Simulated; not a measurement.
GaN:
```yaml
crystal:
  lattice:
    - [0.00000, 2.13404, 2.13404]
    - [2.13404, 0.00000, 2.13404]
    - [2.13404, 2.13404, 0.00000]
  atoms:
    - { symbol: N, position: [0.00000, 0.00000, 0.00000] }
    - { symbol: Ga, position: [0.50000, 0.50000, 0.50000] }
```

Relaxed with PBE.

**Question.** Give the optical modes at the zone centre with their infrared activity from DFPT, the unnamed program at the PBE level (PAW).

**Answer.** Transverse frequencies, without the LO–TO term; a row sums one degenerate level.

```csv
ω (cm⁻¹),degeneracy,IR ((D/Å)²/amu),activity,symmetry
210,3,78.54,IR,T1u
```

**Question.** How high does the top mode go among those that the LO–TO term moves?

**Answer.** 617 cm⁻¹ for q along x.

Space group Fm-3m (rock salt). This is a known high-pressure phase of the composition, computed here at zero pressure and temperature. The cell was relaxed with PBE under the symmetry of its start; phonons on a q-mesh show no instability.

Potentials: the later of the program's two PAW sets.
